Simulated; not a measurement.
Input file for the program:

Input:
```yaml
crystal:
  lattice:
    - [4.6383223708, 0.0, 0.0]
    - [0.0, 4.6383223708, 0.0]
    - [0.0, 0.0, 3.0624278257]
  atoms:
    - { symbol: Mg, position: [0.5, 0.5, 0.5] }
    - { symbol: Mg, position: [0.0, 0.0, 0.0] }
    - { symbol: F, position: [0.6966000789, 0.6966000789, 0.0] }
    - { symbol: F, position: [0.3033999211, 0.3033999211, 0.0] }
    - { symbol: F, position: [0.8033999211, 0.1966000789, 0.5] }
    - { symbol: F, position: [0.1966000789, 0.8033999211, 0.5] }
kpoints:
  mp_grid: { grid: [6, 6, 9] }
basis: { xc_grid: 2 }
hamiltonian:
  xc: pbesol
  pseudopotentials: { kind: paw }
scf:
  occupations: { method: gaussian, width: 0.01 }
relax:
  f_tol: 0.002
  max_steps: 60
  cell: { stress_tol: 0.03 }
output: { eigenvalues: true }
```

Output (shortened):

```
Pseudopotential: Mg, paw, valence charge 10
Pseudopotential: F, paw, valence charge 7
Functional definition: PBEsol
Crystal: 6 atoms, lattice volume = 65.885 Å³
Basis set: ecut = 420 eV, 1259 PW (Γ), exchange–correlation on 64×64×48 points (8 copies of the dense FFT grid, shifted against one another)
Bands: 30, of which v1, the nominal top of the filled ones, is band 24 counted from 1 (23 counted from 0)
Symmetry: 16 space group operations
Space group: P42/mnm (ITA 136), of the structure as read, at distance tolerance 4.0e-5 Å
k-points: 50 of 324
SCF iter   1: F=—  HF=-7035.919000 eV  |F-HF|=—  |Δ(HF+E_count)|=         —  Δρ=1.45e-2  dr2=8.30e-2  ethr=1.77e-3  ⟨swp⟩=6.2  Hψ=6890  notcnv=0
preconditioner: auto → Resta (q_TF=auto, 2.588 Å⁻¹)
SCF iter   2: F=—  HF=-7035.892276 eV  |F-HF|=—  |Δ(HF+E_count)|=   2.67e-2  Δρ=2.00e-3  dr2=7.92e-4  ethr=1.73e-4  ⟨swp⟩=2.1  Hψ=2781  notcnv=0  defer=90
SCF iter   3: F=—  HF=-7035.892191 eV  |F-HF|=—  |Δ(HF+E_count)|=   8.55e-5  Δρ=8.00e-4  dr2=2.51e-4  ethr=1.65e-6  ⟨swp⟩=2.0  Hψ=2700  notcnv=0  defer=90
SCF iter   4: F=—  HF=-7035.892259 eV  |F-HF|=—  |Δ(HF+E_count)|=   6.82e-5  Δρ=2.58e-4  dr2=2.65e-5  ethr=5.23e-7  ⟨swp⟩=1.4  Hψ=1479  notcnv=0  defer=90
SCF iter   5: F=—  HF=-7035.892291 eV  |F-HF|=—  |Δ(HF+E_count)|=   3.18e-5  Δρ=3.61e-5  dr2=6.09e-7  ethr=5.51e-8  ⟨swp⟩=3.1  Hψ=3021  notcnv=0  defer=90
SCF iter   6: F=-7035.892291 eV  HF=-7035.892291 eV  |F-HF|=2.81e-9  |Δ(HF+E_count)|=   5.17e-7  Δρ=4.43e-6  dr2=1.18e-8  ethr=2.08e-10  ⟨swp⟩=8.2  Hψ=6323  notcnv=0
SCF 1 converged in 6 iterations: F = -7035.892291 eV  dr2 = 1.18e-8
relax step   1: F+E_penalty+E_count = -7035.89229131 eV  Δ(F+E_penalty+E_count) = +0.000e0 eV  max|allowed force component| = 2.940e-4 eV/Å  Δτ_max = 0.0000 Å  P = +0.020 GPa  Ω = 65.885 Å³  (6 SCF iters, dr2 threshold 1.00e-7 eV, accepted)
Crystal: 6 atoms, lattice volume = 65.885 Å³
iter 1 solved again at ethr=1.53e-8 eV; its pass at ethr=3.10e-3 eV (dr2=7.35e-6 eV) is discarded
SCF iter   1: F=—  HF=-7035.892266 eV  |F-HF|=—  |Δ(HF+E_count)|=         —  Δρ=5.06e-6  dr2=1.40e-8  ethr=1.53e-8  ⟨swp⟩=3.8  Hψ=11162  notcnv=0
preconditioner: auto → Resta (q_TF=auto, 2.588 Å⁻¹)
SCF iter   2: F=—  HF=-7035.892291 eV  |F-HF|=—  |Δ(HF+E_count)|=   2.52e-5  Δρ=2.25e-6  dr2=4.01e-9  ethr=2.92e-11  ⟨swp⟩=2.9  Hψ=2854  notcnv=0
SCF iter   3: F=—  HF=-7035.892291 eV  |F-HF|=—  |Δ(HF+E_count)|=   2.45e-9  Δρ=1.22e-6  dr2=1.34e-9  ethr=8.35e-12  ⟨swp⟩=2.6  Hψ=2191  notcnv=0
SCF iter   4: F=—  HF=-7035.892291 eV  |F-HF|=—  |Δ(HF+E_count)|=   1.26e-9  Δρ=3.96e-7  dr2=3.63e-11  ethr=2.80e-12  ⟨swp⟩=2.0  Hψ=2102  notcnv=0
SCF iter   5: F=-7035.892291 eV  HF=-7035.892291 eV  |F-HF|=4.55e-12  |Δ(HF+E_count)|=  4.18e-11  Δρ=1.58e-7  dr2=4.99e-12  ethr=1.00e-12  ⟨swp⟩=5.9  Hψ=6239  notcnv=0
SCF 2 converged in 5 iterations: F = -7035.892291 eV  dr2 = 4.99e-12
relax step   2: F+E_penalty+E_count = -7035.89229132 eV  Δ(F+E_penalty+E_count) = -3.054e-9 eV  max|allowed force component| = 2.966e-4 eV/Å  Δτ_max = 0.0000 Å  P = +0.020 GPa  Ω = 65.885 Å³  stress off target by 2.44e-2 GPa  SCF on the basis re-selected at …
basis re-selected at this cell: Δ(F+E_penalty+E_count) = -3.054e-9 eV, ΔP =  0.000 GPa vs the last step
the relaxation is at rest under the 16 symmetry operations that the run kept from its start: a minimum is not shown …
SCF converged after 5 iterations
Stability not checked: this state was not tested for a lower state beside it, because too few of the mixer's solves of this state at the end of the SCF gave a …
Free energy (F): -7035.892291 eV
Harris-Foulkes:  -7035.892291 eV  (|F-HF|=4.55e-12)
Internal energy: -7035.892291 eV  (E = F + TS)
E sigma→0 (E₀):  -7035.892291 eV
Fermi energy:    5.703706 eV
--- Per-component energies (eV) ---
  E_band       = -822.267657
  E_kinetic    = 984.009012
  E_local      = -5319.088961  (includes V_loc(G=0)·N_el)
  E_nonlocal   = 486.677077
  E_hartree    = 1913.488999
  E_xc         = -374.661138
  E_vxc        = -483.743872  (∫ρ·V_xc dr)
  E_paw        = -1337.813356  (= ΣΔE_a)
  E_vpaw       = -317.107188  (= ΣTr[D̂ρ^β])
  E_aug_tail   = 0.008249  (compensation charges beyond the density's cutoff)
  E_ewald      = -3388.799669
  E_core_change = 0.287495  (= ΣΔE_core)
  E_smearing   =  0.000000  (= −TS)
  E_closure    = 0.000000  (closes the sum)
  Σ components = -7035.892291   (vs F -7035.892291, Δ=0.00e0)
  [band-id]    e_kinetic+e_local+e_nonlocal+2·e_hartree+e_vxc+e_vpaw+e_augmentation_tail = -822.267685   (vs E_band -822.267657, Δ=-2.77e-5)
--- Forces (eV/Å), atoms counted from 1 ---
  atom   1  Mg     0.00000000     0.00000000     0.00000000
  atom   2  Mg     0.00000000     0.00000000     0.00000000
  atom   3  F      0.00029659     0.00029659     0.00000000
  atom   4  F     -0.00029659    -0.00029659     0.00000000
  atom   5  F     -0.00029659     0.00029659     0.00000000
  atom   6  F      0.00029659    -0.00029659     0.00000000
  max |Σ_I F_I| component: 2.71e-19 eV/Å
--- Stress (GPa, compression-positive) ---
        0.024423       0.000000       0.000000
        0.000000       0.024423       0.000000
        0.000000       0.000000       0.010354
  P = ⅓ Tr σ = 0.0197 GPa (0.197 kbar)
--- Band table (eV; the first three rows and the last of 50) ---
  k-point 0: bands = ["-68.1924", "-68.1915", "-35.1639", "-35.1639", "-35.1382", "-35.1382", "-35.1336", "-35.1301", "-18.3485", "-17.5141", "-17.5141", "-17.4565", "-1.8219", "-0.2371", "0.1754", "0.1754", "0.3586", "0.3839", "1.0372", "1.0372", "1.5271", …
  k-point 1: bands = ["-68.1921", "-68.1913", "-35.1624", "-35.1624", "-35.1387", "-35.1381", "-35.1381", "-35.1354", "-18.3024", "-17.5072", "-17.5072", "-17.4611", "-1.7435", "-0.1540", "0.2138", "0.2138", "0.2377", "0.3407", "0.9270", "0.9270", "1.2899", …
  k-point 2: bands = ["-68.1914", "-68.1907", "-35.1587", "-35.1587", "-35.1516", "-35.1490", "-35.1379", "-35.1379", "-18.1749", "-17.4896", "-17.4896", "-17.4827", "-1.5249", "-0.0362", "0.0851", "0.1922", "0.2913", "0.2913", "0.6960", "0.6960", "0.7526", …
  k-point 49: bands = ["-68.1898", "-68.1898", "-35.1750", "-35.1750", "-35.1512", "-35.1512", "-35.1386", "-35.1386", "-17.6775", "-17.6775", "-17.4997", "-17.4997", "-1.4810", "-1.4810", "-0.7430", "-0.7430", "0.7903", "0.7903", "0.8710", "0.8710", …
--- Relaxed structure (1 steps of the walk, 1 accepted, 1 SCFs on fresh bases) ---
  F+E_penalty+E_count = -7035.89229132 eV   max|allowed force component| = 2.966e-4 eV/Å   (the final SCF, on the basis selected at the relaxed cell)
  cell:  # Å, volume = 65.8852 Å³
    - [4.6383223708, 0.0, 0.0]
    - [0.0, 4.6383223708, 0.0]
    - [0.0, 0.0, 3.0624278257]
  atoms:
    - { symbol: Mg, position: [0.5, 0.5, 0.49999999999999994] }
    - { symbol: Mg, position: [0.0, 0.0, 0.0] }
    - { symbol: F, position: [0.6966000789, 0.6966000789, 0.0] }
    - { symbol: F, position: [0.3033999211, 0.3033999211, 0.0] }
    - { symbol: F, position: [0.8033999211, 0.1966000789, 0.49999999999999994] }
    - { symbol: F, position: [0.1966000789, 0.8033999211, 0.49999999999999994] }
```

Cost: about 8 core-seconds (a rough figure) on shared cores.

Space group P4_2/mnm (rutile). The PBEsol relaxation kept the symmetry of its start.

Potentials: the later of the program's two PAW sets.

The program is a plane-wave DFT code.
